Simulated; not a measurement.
MoPt:
```yaml
crystal:
  lattice:
    - [2.69978, 0.00000, 0.00000]
    - [0.00000, 2.69978, 0.00000]
    - [0.00000, 0.00000, 4.08978]
  atoms:
    - { symbol: Pt, position: [0.00000, 0.00000, 0.00000] }
    - { symbol: Mo, position: [0.50000, 0.50000, 0.50000] }
```

Relaxed with PBEsol. Special points in fractions of this cell's reciprocal vectors: Γ (0.000, 0.000, 0.000); X (0.000, 0.500, 0.000); M (0.500, 0.500, 0.000); Z (0.000, 0.000, 0.500); R (0.000, 0.500, 0.500); A (0.500, 0.500, 0.500).

**Question.** List the band energies nearest the Fermi level at these points for PBEsol with spin–orbit coupling (plane waves, PAW).

**Answer.** In eV from the Fermi level; about four levels below and three above (degenerate sets whole), none deeper than 8.9 eV; points with the same levels are listed once.

```csv
k,below,above
Γ,-1.31 -1.31 -0.98 -0.98,1.31 1.31 2.48 2.48
X,-2.80 -2.80 -2.20 -2.20,0.02 0.02 1.48 1.48
M,-6.72 -6.72 -6.56 -6.56,0.07 0.07 0.09 0.09
Z,-1.48 -1.48 -1.16 -1.16,0.70 0.70 0.87 0.87
R,-2.45 -2.45 -0.78 -0.78,0.41 0.41 0.44 0.44
A,-3.04 -3.04 -2.92 -2.92,0.20 0.20 0.64 0.64
```

Space group P4/mmm (L1₀ or tetragonal B2). The start of the workflow was typed in or built on a structure type; neither database checked (COD, Materials Project) lists it. Whether it is the stable phase at ambient conditions was not checked. The cell was relaxed with PBEsol under the symmetry of its start; of distortions, only those at the zone centre were tested. The run is not spin-polarised.

Potentials: the earlier of the program's two PAW sets. The files were generated under PBE; for other functionals the program regenerates the frozen cores, and for LDA and PBEsol the local potential too.
